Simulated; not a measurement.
Input file for the program:

Input:
```yaml
crystal:
  lattice:
    - [3.5646852245, 0.0, 0.0]
    - [-1.7823426123, 3.0871079609, 0.0]
    - [0.0, 0.0, 5.6925792544]
  atoms:
    - { symbol: Gd, position: [0.3333333333, 0.6666666667, 0.5], spin: 7.44 }
    - { symbol: Gd, position: [0.6666666667, 0.3333333333, 0.0], spin: -7.44 }
kpoints:
  mp_grid: { grid: [13, 13, 7] }
basis: { xc_grid: 2 }
hamiltonian:
  xc: pbesol
  pseudopotentials: { paw: { folder: ./paw }, kind: paw }
magnetization: { spin_polarized: true }
scf:
  occupations: { method: gaussian, width: 0.1 }
relax:
  f_tol: 0.01
  max_steps: 60
  cell: { stress_tol: 0.008 }
output: { eigenvalues: true, populations: true }
```

Output (shortened):

```
Gd: projections on atomic orbitals take those of the free atom [Kr 4d10] 4f7 5s2 5p6 5d1 6s2, of charge +0.00 (hamiltonian.pseudopotentials.projection_atoms) …
Pseudopotential: Gd, paw, valence charge 18
Functional definition: PBEsol
Crystal: 2 atoms, lattice volume = 62.644 Å³
Basis set: ecut = 420 eV, 1225 PW (Γ), exchange–correlation on 48×48×80 points (8 copies of the dense FFT grid, shifted against one another)
Bands: 31, of which v1, the nominal top of the filled ones, is band 18 counted from 1 (17 counted from 0)
Symmetry: 12 space group operations
Space group: P-6m2 (ITA 187), of the structure as read, at distance tolerance 4.0e-5 Å
k-points: 84 of 1183 (time reversal used)
Starting moments: Σ|m| = 14.88 μB on 2 of 2 sites
Starting magnetic order: antiferromagnet; an inversion exchanges its spin sublattices: spin-degenerate at every k-point
Mixer restart at iter 1: flushing history
spin=Collinear: Kerker preconditioning applied to the charge; magnetization (m = ρ↑ − ρ↓) channel mixes plain (no charge-response kernel on spin).
SCF 1 converged in 11 iterations: F = -18456.834692 eV  dr2 = 3.82e-9
relax step   1: F+E_penalty+E_count = -18456.83469217 eV  Δ(F+E_penalty+E_count) = +0.000e0 eV  max|allowed force component| = 2.082e-17 eV/Å  Δτ_max = 0.0000 Å  P = -0.819 GPa  Ω = 62.644 Å³  (11 SCF iters, dr2 threshold 1.00e-7 eV, accepted)
Crystal: 2 atoms, lattice volume = 61.367 Å³
Basis set: ecut = 420 eV, 1177 PW (Γ), exchange–correlation on 48×48×80 points (8 copies of the dense FFT grid, shifted against one another)
Starting moments: Σ|m| = 14.88 μB on 2 of 2 sites; this step starts from the density that it was given
spin=Collinear: Kerker preconditioning applied to the charge; magnetization (m = ρ↑ − ρ↓) channel mixes plain (no charge-response kernel on spin).
SCF 2 converged in 7 iterations: F = -18456.838426 eV  dr2 = 2.82e-8
relax step   2: F+E_penalty+E_count = -18456.83842614 eV  Δ(F+E_penalty+E_count) = -3.734e-3 eV  max|allowed force component| = 2.660e-17 eV/Å  Δτ_max = 0.0000 Å  P = -0.083 GPa  Ω = 61.367 Å³  energy of the carried Pulay correction = +8.915e-5 eV  (7 SCF …
Crystal: 2 atoms, lattice volume = 61.225 Å³
spin=Collinear: Kerker preconditioning applied to the charge; magnetization (m = ρ↑ − ρ↓) channel mixes plain (no charge-response kernel on spin).
SCF 3 converged in 7 iterations: F = -18456.838479 eV  dr2 = 2.90e-8
relax step   3: F+E_penalty+E_count = -18456.83847878 eV  Δ(F+E_penalty+E_count) = -5.263e-5 eV  max|allowed force component| = 2.776e-17 eV/Å  Δτ_max = 0.0000 Å  P = +0.002 GPa  Ω = 61.225 Å³  energy of the carried Pulay correction = +9.918e-5 eV  (7 SCF …
Crystal: 2 atoms, lattice volume = 61.225 Å³
spin=Collinear: Kerker preconditioning applied to the charge; magnetization (m = ρ↑ − ρ↓) channel mixes plain (no charge-response kernel on spin).
SCF 4 converged in 9 iterations: F = -18456.838382 eV  dr2 = 2.29e-13
relax step   4: F+E_penalty+E_count = -18456.83838170 eV  Δ(F+E_penalty+E_count) = +9.708e-5 eV  max|allowed force component| = 2.776e-17 eV/Å  Δτ_max = 0.0000 Å  P = +0.003 GPa  Ω = 61.225 Å³  stress off target by 7.12e-3 GPa  SCF on the basis re-selected at …
the relaxation's final electronic state is not compared with the one that a single-point calculation of its input finds at the relaxed geometry …
SCF converged after 9 iterations
Magnetization:  0.0000 μB (18.0000 up, 18.0000 down)
Absolute magnetization: 14.7753 μB (∫|ρ↑−ρ↓|, with the PAW one-centre terms)
Spin contamination: 7.2350 ħ² per cell (⟨S²⟩ above its minimum at these occupations)
Per-site moments (μB) at R_I (Å): [(7.221418436228536, 1.4372296889490401), (-7.2214184935050145, 1.4372296889490401)]
Free energy (F): -18456.838382 eV
Harris-Foulkes:  -18456.838382 eV  (|F-HF|=3.64e-12)
Internal energy: -18456.825361 eV  (E = F + TS)
E sigma→0 (E₀):  -18456.831871 eV
Entropy (-TS):   -0.013021 eV (-6.510 meV/atom)
Fermi energy:    13.035314 eV
--- Per-component energies (eV) ---
  E_band       = -27.383456
  E_kinetic    = 712.879382
  E_local      = -4299.807070  (includes V_loc(G=0)·N_el)
  E_nonlocal   = 911.256511
  E_hartree    = 1765.840423
  E_xc         = -427.913605
  E_vxc        = -431.635474  (∫ρ·V_xc dr)
  E_paw        = -12813.337283  (= ΣΔE_a)
  E_vpaw       = -451.757648  (= ΣTr[D̂ρ^β])
  E_aug_tail   = 0.000001  (compensation charges beyond the density's cutoff)
  E_ewald      = -4307.067802
  E_core_change = 1.324083  (= ΣΔE_core)
  E_smearing   = -0.013021  (= −TS)
  E_closure    = 0.000000  (closes the sum)
  Σ components = -18456.838382   (vs F -18456.838382, Δ=0.00e0)
--- Forces (eV/Å), atoms counted from 1 ---
  atom   1  Gd     0.00000000     0.00000000     0.00000000
  atom   2  Gd     0.00000000     0.00000000     0.00000000
  max |Σ_I F_I| component: 9.25e-18 eV/Å
--- Stress (GPa, compression-positive) ---
        0.007123       0.000000       0.000000
        0.000000       0.007123       0.000000
        0.000000       0.000000      -0.005858
  P = ⅓ Tr σ = 0.0028 GPa (0.028 kbar)
--- Band table (eV; the first three rows and the last of 168) ---
  k-point 0 ↑: bands = ["-31.8950", "-28.7623", "-9.4526", "-9.0168", "-9.0168", "-6.9516", "-6.6023", "-6.6023", "8.2996", "8.5130", "8.6246", "8.6246", "8.6305", "8.6672", "8.6672", "8.6924", "10.9539", "13.5502", "13.6282", "13.7094", "13.7094", "13.7821", …
  k-point 1 ↑: bands = ["-31.8949", "-28.7626", "-9.4360", "-9.0164", "-9.0164", "-6.9783", "-6.6028", "-6.6028", "8.4534", "8.5190", "8.6253", "8.6253", "8.6286", "8.6673", "8.6673", "8.6924", "10.9282", "13.5303", "13.6066", "13.7114", "13.7114", "13.8003", …
  k-point 2 ↑: bands = ["-31.8946", "-28.7632", "-9.3973", "-9.0157", "-9.0157", "-7.0393", "-6.6040", "-6.6040", "8.5118", "8.6242", "8.6269", "8.6269", "8.6672", "8.6672", "8.6924", "8.9032", "10.7780", "13.4182", "13.5768", "13.7228", "13.7228", "13.8346", …
  k-point 83 ↓: bands = ["-31.8346", "-28.6884", "-9.5328", "-9.4266", "-9.2827", "-7.1785", "-7.0654", "-6.9009", "8.5476", "8.6113", "8.6246", "8.6277", "8.6436", "8.6580", "8.6898", "12.2522", "12.3188", "12.7176", "12.9512", "13.3292", "13.7054", …
--- Relaxed structure (3 steps of the walk, 3 accepted, 1 SCFs on fresh bases) ---
  F+E_penalty+E_count = -18456.83838170 eV   max|allowed force component| = 2.776e-17 eV/Å   (the final SCF, on the basis selected at the relaxed cell)
  cell:  # Å, volume = 61.2250 Å³
    - [3.5391158293366907, 2.8660455801755716e-11, 0.0]
    - [-1.769557914693166, 3.0649642151268757, 0.0]
    - [0.0, 0.0, 5.644285086664747]
  atoms:
    - { symbol: Gd, position: [0.33333333333333337, 0.6666666666666667, 0.5000000000000001] }
    - { symbol: Gd, position: [0.6666666666666666, 0.3333333333333333, 0.0] }
--- Löwdin populations: 2 sites ---
  site symbol       q [e]    m [muB]
     0     Gd     17.9759     7.4385
     1     Gd     17.9759    -7.4385
  spilling = 0.001340 (of n_electrons = 36.000000)
```

Cost: around 2.1 core-minutes (rough) on shared cores.

Space group P6_3/mmc (hcp (Mg type)). Symmetry was held in the PBEsol relaxation, as lowered by the spin order. The runs shown start from the moments given; the last run of the workflow is antiferromagnetic, chosen from 5 collinear starts compared on coarse meshes (ties went to the first, and starts can fall back to one state), not a proven ground state. Textbook magnetic order: ferromagnetic. Caveat: open 4f shells can settle in a state that is not the lowest. No Hubbard U is applied. Point labels and valley counts follow the cell and symmetry of the run, lower than the named group. Spin–orbit coupling is left out wherever it is not named.

Potentials: the earlier of the program's two PAW sets. The files were generated under PBE; for other functionals the program regenerates the frozen cores, and for LDA and PBEsol the local potential too.

The program is a plane-wave DFT code.
